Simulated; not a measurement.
Clean, relaxed (111) surface of GaAs, space group F-43m (No. 216) (top face towards +c; atoms held fixed, by place in the list: 1, 2, 3):

```yaml
crystal:
  lattice:
    - [4.00100, 0.00000, 0.00000]
    - [-2.00050, 3.46497, 0.00000]
    - [0.00000, 0.00000, 24.35031]
  atoms:
    - { symbol: As, position: [0.00000, 0.00000, 0.34907] }
    - { symbol: Ga, position: [0.33333, 0.66667, 0.38261] }
    - { symbol: As, position: [0.33333, 0.66667, 0.48323] }
    - { symbol: Ga, position: [0.66667, 0.33333, 0.51458] }
    - { symbol: As, position: [0.66667, 0.33333, 0.62026] }
    - { symbol: Ga, position: [0.00000, 0.00000, 0.64942] }
```

Level of theory: DFT PBEsol, scalar-relativistic, plane waves, PAW. Plane waves to 420 eV, a k mesh through Γ of 9×9×1 on the computed 6-atom cell and Gaussian smearing (0.05 eV); no spin polarisation. A dipole correction removes the field between periodic images along c.

N₂ is adsorbed on the top face, one adsorbate per 13.9 Å², and relaxed from 3 starting sites (fractions of a and b). E_ads counts from the clean slab and the free adsorbate (spin-polarised where it has unpaired electrons); negative means bound. Heights count from the highest slab atom after relaxation. With the adsorbate the cell is lengthened along c to keep the vacuum.

```csv
start,ends at,E_ads (eV),height (Å)
"top (Ga) at (0.00, 0.00)",not bound,0.00,4.25
"hollow (As-As-As) at (0.33, 0.67), 0.3 Å under the top layer",not bound,-0.04,2.55
"bridge (As-As) at (0.17, 0.33)",not bound,-0.04,2.54
```

It doesn't bind at this level of theory (ends above -0.1 eV count as unbound; no dispersion correction).

Each end is the local minimum or symmetric point that its start leads to. This ideal cut is polar: the work functions of its two faces differ by 2.2 eV. Real polar faces reconstruct or get covered, and then bind electron donors or acceptors far more weakly. The slab is only 7.4 Å thick, so the energies aren't converged with thickness.

Wall time of the runs, where recorded: PBEsol cell relaxation (2 atoms), 1.8 s on 4 threads; PBEsol relaxation (5 runs, 2 to 8 atoms), 22 s to 3.8 min each on 1 to 2 threads. They ran on AMD EPYC 9R45 (Zen 5) or Intel Xeon 6975P-C (Granite Rapids), where recorded. Launch command of the longest: `dft run input.yaml --threads 2 --pin off --max-ram 5120MiB --backend cpu --events-out ev --progress --plain --runs-dir out`. Each time covers all that its run computed. Some hosts were shared, so the times are rough. The program was a development build.
